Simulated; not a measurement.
A starting guess for GeS:

```xyz
4
Lattice="3.8886 0.0000 0.0000 -1.9443 3.3677 0.0000 0.0000 0.0000 5.4198" Properties=species:S:1:pos:R:3 pbc="T T T"
Ge     0.0000     0.0000     0.0000
Ge     0.0000     0.0000     2.7099
S      0.0000     2.2451     1.3550
S      1.9443     1.1226     4.0648
```

What pressure does PBEsol in a plane-wave PAW code find here?

9.4 GPa.

Cell and atoms are relaxed under the start's symmetry. What changes?

The volume grows by 10.2 % and the energy changes by -161 meV/atom; space group P6_3/mmc. Structure at the end of this first relaxation, on a coarse k-mesh:
```xyz
4
Lattice="3.6900 0.0000 0.0000 -1.8450 3.1957 0.0000 0.0000 0.0000 6.6341" Properties=species:S:1:pos:R:3 pbc="T T T"
Ge     0.0000     0.0000     0.0000
Ge     0.0000     0.0000     3.3171
S      0.0000     2.1304     1.6585
S      1.8450     1.0652     4.9756
```

A made-up cell: these elements were put on the sites of a structure type; neither database checked (COD, Materials Project) lists it. COD files the formula under space group No. 62, so this cell is another polymorph or a model. Whether it is the stable phase at ambient conditions was not checked. Symmetry was held in the PBEsol relaxation; whether a distortion lowers the energy is not shown.

Potentials: the later of the program's two PAW sets.
